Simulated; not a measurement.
This cell of VO$_{2}$ (rutile) is off equilibrium:

```xyz
6
Lattice="4.5403 0.0000 0.0000 0.0000 4.5403 0.0000 0.0000 0.0000 2.8303" Properties=species:S:1:pos:R:3 pbc="T T T"
V      0.0000     0.0000     0.0000
V      2.2701     2.2701     1.4151
O      1.3635     1.3635     0.0000
O      3.6336     0.9067     1.4151
O      0.9067     3.6336     1.4151
O      3.1768     3.1768     0.3040
```

All values below come from r2SCAN (plane waves to 500 eV, PAW, scalar-relativistic). k mesh 8×8×13 (Γ-centred), Fermi-Dirac smearing 0.05 eV. E stands for the smeared free energy. Stress and pressure are positive under compression. With partly filled bands, energies and forces of such displacements shift with the k mesh and the smearing. Relaxed VO2 ends ferromagnetic. This is a high-temperature form of VO2. VO2 is run spin-polarised and with no Hubbard U. VO2 was relaxed with its symmetry unable to fall. Other magnetic orders were not checked, so this need not be the ground state.

Question: Predict the force on every atom, in eV/Å.

Answer: 
```
atom      Fx      Fy      Fz
----  ------  ------  ------
V1     0.264   0.264   0.028
V2    -1.137  -1.137   0.414
O3     0.137   0.137   0.745
O4     0.069  -0.193   0.551
O5    -0.193   0.069   0.551
O6     0.860   0.860  -2.289
```

Question: What is the stress tensor (GPa)?

Answer: 
```
    4.8      1.9     -3.5
    1.9      4.8     -3.5
   -3.5     -3.5      4.7
```
The pressure, a third of the trace, is 4.7 GPa.

Question: In it atom 6 sits (0.000, 0.000, 0.304) Å away from its relaxed site. What is its energy relative to the relaxed cell?

Answer: 299 meV/cell.

(A displaced cell: forces are minus the slopes of the energy, force constants its curvatures, and phonons follow from these.)
